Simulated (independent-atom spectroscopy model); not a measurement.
X-ray reflectivity of Cu / InP

Model calculation of the specular X-ray reflectivity by Parratt recursion with Névot-Croce roughness and Henke factors; no beam divergence or background; θ is the grazing angle of incidence, not 2θ. Photon energy 17479.3 eV; layers from the top.

| layer | density (g/cm³) | thickness (nm) | roughness of its top (nm) |
| --- | --- | --- | --- |
| Cu | 7.7 | 2.45 | 0.67 |
| InP | 4.81 | substrate | 0.81 |

(θ (°), log₁₀ R): (0.100, -0.03), (0.150, -0.60), (0.200, -1.22), (0.250, -1.61), (0.300, -1.93), (0.350, -2.22), (0.400, -2.52), (0.450, -2.82), (0.500, -3.13), (0.550, -3.45), (0.600, -3.79), (0.650, -4.14), (0.700, -4.49), (0.750, -4.84), (0.800, -5.15), (0.850, -5.42), (0.900, -5.65), (0.950, -5.86), (1.000, -6.07), (1.050, -6.29), (1.100, -6.54), (1.150, -6.80), (1.200, -7.08), (1.250, -7.39), (1.300, -7.70), (1.350, -8.03), (1.400, -8.37), (1.450, -8.72)

The reflectivity stays below one half from 0.15° on. Away from its ends the grid shows no minima deeper than 0.02 in log₁₀ R, and log₁₀ R is -8.7 at 1.45°.
